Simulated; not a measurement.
CuCl (zinc blende) was relaxed and computed twice (plane waves, PAW), once with HSE06 and once with LDA.

|  | run 1 | run 2 |
|---|---|---|
| cell | a = 5.207 Å, b = 5.207 Å, c = 5.207 Å, α = 90.00°, β = 90.00°, γ = 90.00° | a = b = c = 5.449 Å, α = β = γ = 90.00° |
| gap (eV) | 0.64 | 2.33 |
| B₀ by P(V) fit (GPa) | 74.4 | 46.2 |

Q: Which run used which functional?

A: Run 1 is LDA, run 2 is HSE06.

All cells were relaxed under the symmetry of their starts (and spin orders); stability against distortions was not tested throughout. Named crystals with no word on spin ran without spin polarisation.

Potentials: the earlier of the program's two PAW sets. The files were generated under PBE; for other functionals the program regenerates the frozen cores, and for LDA and PBEsol the local potential too.

The program is a plane-wave DFT code.
